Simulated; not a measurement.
TaRu (L1₀ or tetragonal B2, P4/mmm) at seven volumes, DFT-PBE with PAW potentials, shape and atoms relaxed at each. One row is withheld.

| V (Å³/atom) | P (GPa) |
|---|---|
| 14.552 | 29.02 |
| 15.032 | 17.76 |
| 15.511 | 8.17 |
| 15.991 | 0.00 |
| 16.471 | ? |
| 16.950 | -12.95 |
| 17.430 | -18.03 |

Fit the shown pressures and predict the withheld one.

P = (3/2)B₀(x^(7/2) − x^(5/2))[1 + (3/4)(B′ − 4)(x − 1)] with x = (V₀/V)^(2/3). Least squares on the six rows gives V₀ = 15.991 Å³/atom, B₀ = 252 GPa, B′ = 4.28. At V = 16.471, x = 0.9805 and P = -7.00 GPa. The run itself gave -6.99 GPa.

The workflow started from a Materials Project entry (that database holds measured and hypothetical structures alike); the Crystallography Open Database files this formula in space group No. 123, but the cells were not matched. Its standing as an ambient phase is unchecked. Symmetry was held in the PBE relaxation; of distortions, only those at the zone centre were tested. The run is not spin-polarised. Scalar-relativistic: spin–orbit coupling is off unless named, which matters more the heavier the elements.

Potentials: the later of the program's two PAW sets.
